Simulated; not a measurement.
A starting guess for SiNi:

```
CELL_PARAMETERS angstrom
      4.73561     0.00000     0.00000
     -2.36781     4.10116     0.00000
      0.00000     0.00000     3.82123
ATOMIC_POSITIONS crystal
  Ni 0.50000 0.00000 0.00000
  Ni 0.50000 0.50000 0.00000
  Ni 0.00000 0.50000 0.00000
  Si 0.00000 0.00000 0.00000
  Si 0.33333 0.66667 0.50000
  Si 0.66667 0.33333 0.50000
```
Starting moments (μB, in the order of the atoms Ni Ni Ni Si Si Si): 2.0 2.0 2.0 0.0 0.0 0.0.

What pressure does PBE (plane waves, PAW) find here?

9.4 GPa.

Cell and atoms are relaxed under the start's symmetry. What changes?

The volume grows by 5.1 % and the energy changes by -21 meV/atom; space group P6/mmm. Structure at the end of this first relaxation, on a coarse k-mesh:
```
CELL_PARAMETERS angstrom
      4.85514     0.00000     0.00000
     -2.42757     4.20467     0.00000
      0.00000     0.00000     3.82259
ATOMIC_POSITIONS crystal
  Ni 0.50000 0.00000 0.00000
  Ni 0.50000 0.50000 0.00000
  Ni 0.00000 0.50000 0.00000
  Si 0.00000 0.00000 0.00000
  Si 0.33333 0.66667 0.50000
  Si 0.66667 0.33333 0.50000
```

The cell is a constructed one: a structure type filled with these elements; neither database checked (COD, Materials Project) lists it. It is not the phase usual at ambient conditions (space group No. 62). The PBE relaxation kept the symmetry of its start; whether a distortion lowers the energy is not shown. The run began spin-polarised and lost nearly all of its moment: about 0.13 μB per cell is left at the end of this relaxation.

Potentials: the later of the program's two PAW sets.
